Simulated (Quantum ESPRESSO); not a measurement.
Si4PGe2Ga, a curve over strain

Simulated, not a measurement. The program is pw.x of Quantum ESPRESSO 7.5 (plane-wave density functional theory). The cell is made up: 8 atoms on a zincblende/diamond lattice, with randomly drawn elements, strain and displacements, not relaxed. PseudoDojo standard norm-conserving files (v0.5 for PBE, v0.4.1 for LDA and PBEsol) set the functional; there is no spin polarisation, spin-orbit coupling or dispersion term, and the masses in the input are unused placeholders.

Seven runs add a strain to one cell (shear xy, as the tensor component); the atoms follow the cell and are not relaxed. Stress in the table is positive in tension.

Input of the run at +0.0010:

```
&control calculation='scf', pseudo_dir='./dojo.nc.sr.pbe.v0_5.standard.upf', outdir='./o', disk_io='medium', tprnfor=.true., tstress=.true. /
&system ibrav=0, nat=8, ntyp=4, nbnd=41, ecutwfc=79.96652505, nosym=.true., tot_charge=0,
 occupations='smearing', smearing='fd', degauss=0.0073498644
/
&electrons conv_thr=7.350e-09, electron_maxstep=60, /
ATOMIC_SPECIES
Ga 1.0 Ga.upf
Ge 1.0 Ge.upf
P 1.0 P.upf
Si 1.0 Si.upf
CELL_PARAMETERS angstrom
5.5217 -0.0413 0.0292
-0.0412 5.6006 0.0692
0.0293 0.0692 5.5975
ATOMIC_POSITIONS angstrom
Si 0.0676 0.0309 0.0355
P 0.0146 2.8525 2.777
Ge 2.769 0.065 2.7599
Si 2.6178 2.7467 0.0916
Ga 1.4633 1.3021 1.3829
Si 1.2983 4.1811 4.173
Si 4.1383 1.4717 4.3286
Ge 4.1296 4.2394 1.5471
K_POINTS automatic
6 6 6 1 1 1
```

| added strain | free energy less that of the input shown (eV) | stress xx (GPa) | stress yy (GPa) | stress zz (GPa) | stress xy (GPa) | pressure (GPa) | iterations |
| --- | --- | --- | --- | --- | --- | --- | --- |
| -0.0250 | 0.1437 | -1.01 | -0.35 | 0.25 | -4.71 | 0.37 | 10 |
| -0.0207 | 0.1031 | -0.92 | -0.23 | 0.30 | -3.99 | 0.28 | 10 |
| -0.0131 | 0.0476 | -0.81 | -0.07 | 0.36 | -2.73 | 0.17 | 10 |
| +0.0010 | 0.0000 | -0.74 | 0.08 | 0.38 | -0.39 | 0.10 | 10 |
| +0.0042 | -0.0009 | -0.75 | 0.09 | 0.36 | 0.14 | 0.10 | 10 |
| +0.0132 | 0.0167 | -0.83 | 0.05 | 0.29 | 1.65 | 0.16 | 10 |
| +0.0214 | 0.0581 | -0.97 | -0.05 | 0.18 | 3.02 | 0.28 | 10 |

A cubic fit gives a slope of stress xy against the added strain of 166 GPa at zero added strain, with the atoms clamped. Across the table the free energy follows the integral of the stress to within 0.2 meV. A rerun of one of the cells at 1377 eV and a 8 x 8 x 8 mesh moved values by no more than 0.003 eV in energy, 0.02 GPa in stress and 0.003 eV/Å in force.